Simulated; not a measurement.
Input file of a DFT run on AcN with the program:

```yaml
crystal:
  lattice:
    - [3.3426835199, 0.0, 0.0]
    - [0.0, 3.3426835199, 0.0]
    - [0.0, 0.0, 3.3426835199]
  atoms:
    - { symbol: Ac, position: [0.0, 0.0, 0.0] }
    - { symbol: "N", position: [0.5, 0.5, 0.5] }
basis:
  ecutwfc: 600
  ecutrho_ratio: 5
kpoints:
  mp_grid: { grid: [6, 6, 6] }
hamiltonian:
  xc: pbe
scf:
  occupations: { method: gaussian, width: 0.05 }
output:
  forces: true
  stress: true
  eigenvalues: true
```

The structure was built from a prototype; whether the compound forms in it isn't claimed.

Problem. Predict the main results.

Solution. Pressure -3.9 GPa, gap on the mesh zero (metallic) (PBE, scalar-relativistic).

Output, machine lines left out:

```
Pseudopotentials: kind: paw
Pseudopotential: Ac, paw, valence charge 21, recommended cutoff 590 eV (normal), Ac.paw
Pseudopotential: N, paw, valence charge 5, recommended cutoff 420 eV (normal), N.paw
Crystal: 2 atoms, lattice volume = 37.350 Å³
Basis set: ecut = 600 eV, 1237 PW (Γ), exchange–correlation on 60×60×60 points (8 copies of the dense FFT grid, shifted against one another)
Bands: 17, of which v1, the nominal top of the filled ones, is band 13 counted from 1 (12 counted from 0)
Symmetry: 48 space group operations
Space group: Pm-3m (ITA 221), of the structure as read, at distance tolerance 3.3e-5 Å
k-points: 20 of 216
Initial density: superposition of atomic densities (chi_scale 0.1, normalization cell, long waves kept (reshape's long-wave potential 0.00 eV rms))
Initial wavefunctions: pseudopotential atomic-orbital guess
Functional: x = pbe(κ = 0.804, μ = 0.21951), c = pbe(β = 0.06672)
```

SCF trace (energy estimate counted from the last row):
```
iteration   ΔE (eV)  density residual (eV)
        1     0.006                3.01e-1
        2    -0.032                2.92e-1
        3     0.006                2.27e-2
        4   2.8e-04                1.53e-3
        5  -7.4e-05                8.49e-5
        6     0.000                7.65e-6
        7     0.000                7.18e-9
```

```
SCF 1 converged in 7 iterations: F = -16419.490014 eV  dr2 = 7.18e-9
SCF converged after 7 iterations
Free energy (F): -16419.490014 eV
E sigma→0 (E₀):  -16419.489025 eV
Entropy (-TS):   -0.001977 eV (-0.988 meV/atom)
Fermi energy:    16.319083 eV
--- Per-component energies (eV) ---
  E_band       = -496.226409
  E_kinetic    = 526.711498
  E_local      = -2967.491612  (includes V_loc(G=0)·N_el)
  E_nonlocal   = 677.045787
  E_hartree    = 1011.759009
  E_xc         = -679.376952
  E_vxc        = -300.744860  (∫ρ·V_xc dr)
  E_paw        = -11777.553258  (= ΣΔE_a)
  E_vpaw       = -455.266505  (= ΣTr[D̂ρ^β])
  E_aug_tail   = 0.000667  (compensation charges beyond the density's cutoff)
  E_ewald      = -3210.583175
  E_smearing   = -0.001977  (= −TS)
--- Forces (eV/Å), atoms counted from 1 ---
  atom   1  Ac     0.00000000     0.00000000     0.00000000
  atom   2  N      0.00000000     0.00000000     0.00000000
--- Stress (GPa, compression-positive) ---
       -3.851153       0.000000       0.000000
        0.000000      -3.851153       0.000000
        0.000000       0.000000      -3.851153
  P = ⅓ Tr σ = -3.8512 GPa (-38.512 kbar)
```

It took roughly 3 core-seconds on a shared host.

Scalar-relativistic only: spin–orbit splittings of the heavy atoms' levels are missing. The k-mesh is coarse, so small energy differences aren't converged.
